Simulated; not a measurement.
## Polymorphs of SnGeTe3

Computed with an electronic-structure code, DFT PBE, scalar-relativistic, plane waves, PAW. Settings: cutoff 420 eV, Γ-centred meshes spaced at most about 0.3 Å⁻¹, and about 0.25 Å⁻¹ or finer for metals (2π included), Gaussian smearing. No spin polarisation.

Energies over the elements count from the elements' standard structures at the same level, with no fitted energy shifts. The references include grey tin.

All energies are static (0 K, no zero-point motion). Only the structures computed here compete, so a lower one can exist. The k mesh leaves some 4 meV/atom of noise in the energy of each metallic cell. Weakly bound directions are ill-defined at this level, which has no dispersion term (R-3 at 33.5 Å³/atom, P3m1, P4mm), and this can change margins and order among such cells. Spin–orbit coupling, which can matter for Te, is left out. The zero gap of P3m1, R3c, R-3 at 32.6 Å³/atom, P4mm, R-3m and others may come from the functional, which often closes small gaps. The reference form of Te is held partly by dispersion forces, which this level lacks.

Invented guesses were relaxed alike, and ends that match in structure were merged. ΔE counts from the first row. Coordination counts Te atoms around Ge and Sn (those within 1.25 times the shortest such distance or 1.15 times the sum of covalent radii, 1.27 where that leaves under three; a plus sign parts nearer from farther groups; the shortest distance is added where it exceeds 1.18 times the sum of covalent radii). The ends were matched against large subsets of the Crystallography Open Database and the Materials Project, so a missing match doesn't prove that a structure is unreported.

```csv
#,reached from,type and space group,atoms,Å³/atom,coordination,ΔE (meV/atom),gap on mesh (eV),in databases
1,a cell proposed by chemical analogy,R-3 (No. 148),10,33.5,"Sn 6, Ge 3",0,0.00,no match
2,a cell proposed by chemical analogy,P3m1 (No. 156),5,30.7,"Sn 6, Ge 3+3",27,0.00,no match
3,a cell proposed by chemical analogy,R3c (No. 161),10,32.8,"Sn 6, Ge 6",116,0.00,no match
4,a cell proposed by chemical analogy,"ilmenite, R-3 (No. 148)",10,32.6,"Sn 6, Ge 6",119,0.00,no match
5,KCrCl3 type (P4mm),P4mm (No. 99),5,35.1,"Sn 4+4, Ge 1+4",190,0.00,no match
6,Ag3SI type (R32),R32 (No. 155),5,36.1,"Sn 3, Ge 6",255,0.00,no match
7,FeBiO3 type (R-3m),R-3m (No. 166),5,34.8,"Sn 6 from 3.4 Å, Ge 6",423,0.00,no match
8,Tb3GaC type (Pm-3m),"cubic perovskite, Pm-3m (No. 221)",5,32.2,"Sn 12 from 3.8 Å, Ge 6",441,0.00,no match
9,NaIO3 type (Cmmm),Cmmm (No. 65),5,39.2,"Sn 6, Ge 2",501,0.00,no match
10,random cell,P6/mmm (No. 191),5,39.2,"Sn 6, Ge 12 from 4.2 Å",665,0.00,no match
```

The lowest: Space group R-3 (No. 148), trigonal, a = 7.235 Å, c = 22.164 Å. Sn has 6 Te at 3.12 Å; Ge has 1 Ge at 2.47 Å and 3 Te at 2.62 Å; Te is surrounded by 1 Ge at 2.62 Å and 2 Sn at 3.12 Å. Its energy over the elements is −0.14 eV/atom. Whether it is stable depends on the other phases of the system, which aren't compared here. An observed structure of this formula, if there is one, may be missing.

```
CELL_PARAMETERS angstrom
3.61773 2.08870 7.38800
-3.61773 2.08870 7.38800
0.00000 -4.17739 7.38800
ATOMIC_POSITIONS crystal
Sn 0.33313 0.33313 0.33313
Sn 0.66687 0.66687 0.66687
Ge 0.05575 0.05575 0.05575
Ge 0.94425 0.94425 0.94425
Te 0.09223 0.74627 0.43602
Te 0.43602 0.09223 0.74627
Te 0.90777 0.25373 0.56398
Te 0.56398 0.90777 0.25373
Te 0.74627 0.43602 0.09223
Te 0.25373 0.56398 0.90777
```

The second: Space group P3m1 (No. 156), trigonal, a = 4.191 Å, c = 10.096 Å. Sn has 6 Te at 2.98–3.07 Å; Ge has 3 Te at 2.84 Å and 3 Te at 3.15 Å; Te on its first site has 3 Sn at 2.98 Å; around Te on its second site lie 3 Sn at 3.07 Å and 3 Ge at 3.15 Å; 1 more site not described. Counting Te atoms around Ge and Sn, the first has Sn 6, Ge 3 and the second has Sn 6, Ge 3+3. The first holds Ge–Ge pairs (shortest 2.47 Å); in the second the shortest Ge–Ge distance is 4.19 Å. Cells relaxed within their symmetry can be saddle points. Some types were kept out of the candidates beforehand, so the set may lack a known form.
